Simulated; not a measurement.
TiS₂:
```
TiS2
1.0
    3.41480     0.00000     0.00000
   -1.70740     2.95731     0.00000
    0.00000     0.00000     5.78908
Ti S
1 2
Direct
  0.00000   0.00000   0.00000
  0.33333   0.66667   0.24213
  0.66667   0.33333   0.75787
```

Relaxed with r²SCAN+D4. Special points in fractions of this cell's reciprocal vectors: Γ (0.000, 0.000, 0.000); M (0.500, 0.000, 0.000); K (0.333, 0.333, 0.000); A (0.000, 0.000, 0.500); L (0.500, 0.000, 0.500); H (0.333, 0.333, 0.500).

### Question
List the band energies nearest the valence-band maximum at these points for r²SCAN+D4 (plane waves, PAW).

### Answer
In eV from the valence-band maximum; about four levels below and three above (degenerate sets whole), none deeper than 8.9 eV; points with the same levels are listed once.

```tsv
k	below	above
Γ	-3.04 -3.04 -0.19 0.00 0.00	0.62 0.62 1.18
M	-2.99 -2.88 -2.63 -1.69	0.41 1.69 2.11
K	-4.27 -4.27 -2.71 -2.71 -2.50	1.32 1.96 1.96
A	-3.01 -3.01 -2.38 -0.13 -0.13	0.61 0.61 1.75
L	-3.02 -2.93 -1.44 -1.41	0.17 1.68 2.08
H	-4.04 -3.05 -2.35 -2.35	1.34 1.71 1.71
```

Space group P-3m1 (CdI2 type). The r²SCAN+D4 relaxation kept the symmetry of its start; phonons on a q-mesh show no instability. The run is not spin-polarised.

Potentials: the later of the program's two PAW sets.
